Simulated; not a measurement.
**How far is this HgF2 from the hull?**

Level of theory: DFT PBE, scalar-relativistic, plane waves, PAW. Settings: cutoff 420 eV, Γ-centred meshes spaced at most about 0.3 Å⁻¹, and about 0.25 Å⁻¹ or finer for metals (2π included), Gaussian smearing. No spin polarisation.

The zero of energy is the elements' standard structures at the same level (F₂ as a molecule); no fitted shifts are applied. The references include crystalline Hg.

These are static total energies at zero pressure. These runs have no spin–orbit coupling, which can matter for Hg.

The competitors are the elements and 3 reference phases of this chemical system (from databases or known types: Hg3F, HgF, HgF2), relaxed at the same level; other known phases may be missing.

The candidate was reached from: ordered vacancies on the cation sites of rock salt.

```
CELL_PARAMETERS angstrom
3.51053 0.00000 0.00000
0.00000 3.51053 0.00000
0.00000 0.00000 4.29916
ATOMIC_POSITIONS crystal
Hg 0.00000 0.00000 0.00000
F 0.00000 0.00000 0.50000
F 0.50000 0.50000 0.00000
```

Question: Where does it stand against these competitors?

Answer: Not the lowest form: another structure of the same formula lies lower. Its formation energy is -1.297 eV/atom. The lowest competing phase at this composition is this:

```csv
phase,space group,source,share of atoms,ΔE_f (eV/atom)
HgF2,Fm-3m (No. 225),COD,1.0000,-1.395
```

The candidate lies 98 meV/atom above this phase. The candidate matches no cell in the subsets of the Crystallography Open Database and the Materials Project at hand. It is metastable at best. Checks: no imaginary mode at Γ (other wave vectors untested).
